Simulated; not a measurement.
TiS$_{2}$:
```cif
data_S2Ti
_chemical_formula_sum 'Ti1 S2'
_space_group_name_H-M_alt 'P-3m1'
_space_group_IT_number 164
_space_group_name_Hall '-P 3 2"'
_cell_length_a 3.41480
_cell_length_b 3.41480
_cell_length_c 5.78908
_cell_angle_alpha 90.000
_cell_angle_beta 90.000
_cell_angle_gamma 120.000
loop_
_atom_site_label
_atom_site_type_symbol
_atom_site_symmetry_multiplicity
_atom_site_Wyckoff_symbol
_atom_site_fract_x
_atom_site_fract_y
_atom_site_fract_z
_atom_site_occupancy
Ti1 Ti 1 a 0.00000 0.00000 0.00000 1
S1 S 2 d 0.33333 0.66667 0.24213 1
```

Relaxed with r²SCAN+D4.

Tabulate the valence density and the electron localisation function along the shortest Ti–S contact (2.42 Å), r²SCAN+D4 in a plane-wave PAW code.



```
distance from Ti (Å)  density (e/Å³)   ELF
--------------------  --------------  ----
0.24                            9.30  0.16
0.36                            7.90  0.46
0.48                            5.82  0.67
0.60                            3.62  0.71
0.73                            1.91  0.62
0.85                            0.93  0.39
0.97                            0.56  0.24
1.09                            0.47  0.29
1.21                            0.49  0.53
1.33                            0.58  0.74
1.45                            0.73  0.84
1.57                            0.92  0.86
1.69                            1.11  0.85
1.81                            1.20  0.78
1.94                            1.11  0.59
2.06                            0.83  0.28
2.18                            0.42  0.05
```

The density is the valence pseudo-density with augmentation charge, so density and ELF within about 1 Å of a nucleus are not all-electron values.

Symmetry was held in the r²SCAN+D4 relaxation; phonons on a q-mesh show no instability. The run is not spin-polarised.

Potentials: the later of the program's two PAW sets.
